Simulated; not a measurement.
Ta2N3:
```
CELL_PARAMETERS angstrom
      3.02133     0.00000     0.00000
     -1.51067     2.61655     0.00000
      0.00000     0.00000    36.00000
ATOMIC_POSITIONS crystal
  N  0.33333 0.66667 0.42999
  Ta 0.00000 0.00000 0.45760
  N  0.33333 0.66667 0.50000
  Ta 0.00000 0.00000 0.54240
  N  0.33333 0.66667 0.57001
```
The run is spin-polarised; directions of the spins, atom by atom: 0 ↑ 0 ↑ 0.
Free-standing layer in the xy plane with vacuum along z and no interaction between images.

Relaxed with r²SCAN+D4.

Task: All from the unnamed program at the r²SCAN+D4 level (PAW), unless another level is named. Give the electronic character.

Result: metallic.

Task: What about the work function?

Result: 6.39 eV.

Space group P-6m2 (prismatic M2X3-type). The layer was typed in or built on a layer type; whether it exists free-standing was not checked. The cell was relaxed with r²SCAN+D4 under the symmetry of its start; its stability against distortions is not shown here. Spin order of the final state: ferromagnetic, the only order run, not a proven ground state. Other orbital occupations within this spin state were not tried. No Hubbard U is applied. Spin–orbit coupling is left out wherever it is not named.

Potentials: the later of the program's two PAW sets.
